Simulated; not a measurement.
Starting cell, Mg2Si (antifluorite type, space group Fm-3m):

```
Mg2Si
1.0
    0.00000     6.36442     6.36442
    3.18221     0.00000     3.18221
    3.18221     3.18221     0.00000
Si Mg
2 4
Direct
  0.00000   0.00000   0.00000
  0.50000   0.00000   0.00000
  0.12500   0.25000   0.25000
  0.62500   0.25000   0.25000
  0.37500   0.75000   0.75000
  0.87500   0.75000   0.75000
```

In each cell atom 5 (Mg, nearest neighbour Si at 2.756 Å; its periodic images, 4.5 Å or more away, move with it) moves by s·(0.577, 0.577, 0.577) (towards the nearest neighbour), the rest being held.

All values below come from PBE (plane waves to 420 eV, PAW, scalar-relativistic). k mesh 7×7×7 (Γ-centred), Fermi-Dirac smearing 0.05 eV. The energy includes the smearing's −TS. Mg2Si was relaxed with its symmetry unable to fall. The PAW data are the program's earlier set. The zero of ΔE is the undisplaced structure.

| s (Å) | ΔE (meV/cell) |
|---|---|
| -0.280 | 133.7 |
| -0.224 | withheld |
| -0.168 | 51.9 |
| -0.112 | 24.0 |
| -0.056 | 6.2 |
| 0.000 | 0.0 |
| 0.056 | 6.8 |
| 0.112 | 28.2 |
| 0.168 | 66.1 |
| 0.224 | 122.7 |
| 0.280 | 200.4 |

### Question
Fit a polynomial form (powers 2, 3, 4) to the given rows and predict ΔE at s = -0.224.

### Answer
Least squares on the 10 given rows: ΔE = (2067)·s² + (1517)·s³ + (813.9)·s⁴, in meV/cell with s in Å; root-mean-square residual 0.07 meV/cell. At -0.224 the fit gives 88.7 meV/cell; the calculation gives 88.9 meV/cell, so the interpolation is off by -0.2 (-0.2 %). The quadratic term alone would give 103.7 meV/cell.

(For displaced atoms, the force is minus the slope of the energy, and its curvature is a force constant, which sets phonon frequencies.)
